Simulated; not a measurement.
Crystals of one space group, with the same sites and like axis ratios (P6_3/mmc), relaxed and computed with plane-wave PAW PBE.

| crystal | a (Å) | V (Å³/atom) | spin order and moments (μB) | B₀ by P(V) fit (GPa) | ΔH_f (eV/atom) |
|---|---|---|---|---|---|
| V2Ge | 4.333 | 13.77 | ferromagnetic; net 0.03 per atom; largest site about 0.1 | 167 | -0.21 |
| Y2Ge | 5.171 | 24.61 | not spin-polarised | 62.5 | -0.54 |
| Zr2Ge | … | … | not spin-polarised | … | … |
| GeMo2 | 4.532 | 15.40 | not spin-polarised | 212 | 0.14 |
| Hf2Ge | 4.819 | 19.19 | not spin-polarised | 123 | -0.41 |
| Ta2Ge | 4.647 | 17.05 | not spin-polarised | 183 | -0.06 |
| GeW2 | 4.543 | 15.67 | not spin-polarised | 231 | 0.49 |

Task: What belongs in the gaps?

Result: 
- Zr2Ge, a (Å): 4.866
- Zr2Ge, V (Å³/atom): 19.66
- Zr2Ge, B₀ by P(V) fit (GPa): 117
- Zr2Ge, ΔH_f (eV/atom): -0.59

Spin orders computed, not proven ground states: V2Ge, P6_3/mmc (Ge on 2c, V on 2a, V on 2d) ferromagnetic. Constructed cells (a structure type filled with these elements, in neither database checked): V2Ge, P6_3/mmc (Ge on 2c, V on 2a, V on 2d); Y2Ge, P6_3/mmc (Ge on 2c, Y on 2a, Y on 2d); Zr2Ge, P6_3/mmc (Ge on 2c, Zr on 2a, Zr on 2d); GeMo2, P6_3/mmc (Ge on 2c, Mo on 2a, Mo on 2d); Hf2Ge, P6_3/mmc (Ge on 2c, Hf on 2a, Hf on 2d); Ta2Ge, P6_3/mmc (Ge on 2c, Ta on 2a, Ta on 2d); GeW2, P6_3/mmc (Ge on 2c, W on 2a, W on 2d). All cells were relaxed under the symmetry of their starts (and spin orders); stability against distortions was not tested throughout. Rows with no word on spin ran without spin polarisation. Scalar-relativistic: spin–orbit coupling is off unless named, which matters more the heavier the elements.

Potentials: the later of the program's two PAW sets.

Formation energies count from the lowest solids of the elements computed at the same level, not from gases.
